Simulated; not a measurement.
Computed with an electronic-structure code (plane waves, PAW, 600 eV cutoff): r²SCAN, scalar-relativistic, no spin polarisation, Γ-centred 6×6×6 mesh, 0.05 eV Gaussian smearing; PAW files: the program's generated set soft_2.

A crystal of composition XTe, relaxed at this level of theory, gives this pattern between 10° and 80°.

Cu Kα1 powder pattern (kinematic, no thermal factors).
2θ (°) (relative intensity): 19.11 (100), 22.10 (7), 31.46 (83), 37.07 (58), 38.78 (3), 45.09 (16), 49.39 (26), 50.76 (4), 56.01 (33), 59.74 (20), 65.67 (10), 69.09 (20), 70.21 (2), 74.63 (15), 77.88 (7), 78.95 (1)

Q: Which lattice and cell does the pattern come from?

A: Cubic, space group F-43m (No. 216), a = 8.037 Å, b = 8.037 Å, c = 8.037 Å, α = 90.00°, β = 90.00°, γ = 90.00°. The line positions fix the lattice at most, not the space group, and lines under 1 % of the strongest aren't listed; this is the group of the computed cell.

A compound XTe has these computed properties.

```json
{"Band gap": "2.46 eV", "Smallest direct gap": "2.93 eV", "Bader charges": "X 1.47; Te -1.47 e", "Formation energy from the elements (0 K, uncorrected)": "-1.69 eV/atom", "Bulk modulus (Birch–Murnaghan)": "18.2 GPa", "Pressure derivative B0′": "4.1", "Shear modulus (Hill)": "1.7 GPa", "Young's modulus": "5.1 GPa", "Poisson's ratio": "0.45", "Elastically stable": "barely (least eigenvalue 1.2 GPa), so the shear moduli are uncertain"}
```

Sites: X on 4a, Te on 4d.

Q: Which element is X?
A. Th
B. Fr
C. Ac
D. Ra

A: D. X is Ra, so the compound is RaTe.

This is a trial structure: the heavier alkaline earths' oxides and chalcogenides take the rock-salt structure.

Semilocal functionals underestimate band gaps, commonly by a third or more. Scalar-relativistic only: spin–orbit splittings of the heavy atoms' levels are missing.

Wall-clock times with 2 atoms in the input, where recorded: r2SCAN single point (6 runs), 3.3 to 18 s each; r2SCAN elastic-constant run, 60 s. They ran on 2 threads of AMD EPYC 9R45 (Zen 5). Launch command: `dft run input.yaml --threads 2 --pin off --max-ram 3072MiB --backend cpu --events-out ev --progress --plain --runs-dir out`. Each time covers all that its run computed. The hosts were shared, so the times are rough. The program was a development build.
